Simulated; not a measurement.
Formation energies at 0 K from PBE (plane waves, PAW), against the elements in the same set-up, with no fitted corrections:

| phase | ΔH_f (eV/atom) |
|---|---|
| GeW3, Fm-3m (Ge on 4a, W on 4b, W on 8c) | 0.381 |
| GeW2, P4/nmm (W on 2a, W on 2c, Ge on 2c) | 0.350 |
| Ge2W, MoSi2 or CaC2 type | 0.072 |

Problem. Is GeW, I4_1md (W on 4a, Ge on 4a) stable against these phases and the elements? Estimate its formation energy too.

Solution. Its ΔH_f is 0.212 eV/atom. The lowest competing mixture is 0.50 W + 0.50 Ge (fractions of atoms) at 0.000 eV/atom, so it lies 212 meV/atom above it and would decompose. The full set behind this holds at least three quarters of the ordered compounds of these elements in the selection from the Crystallography Open Database that was checked; others could change the result.

Constructed cells (a structure type filled with these elements, in neither database checked): GeW, I4_1md (W on 4a, Ge on 4a); GeW3, Fm-3m (Ge on 4a, W on 4b, W on 8c); GeW2, P4/nmm (W on 2a, W on 2c, Ge on 2c). Standing as an ambient phase not checked: Ge2W, MoSi2 or CaC2 type. All cells were relaxed under the symmetry of their starts (and spin orders); stability against distortions was not tested throughout. Rows with no word on spin ran without spin polarisation. Spin–orbit coupling is left out wherever it is not named.

Potentials: the later of the program's two PAW sets.

Formation energies count from the lowest solids of the elements computed at the same level, not from gases.
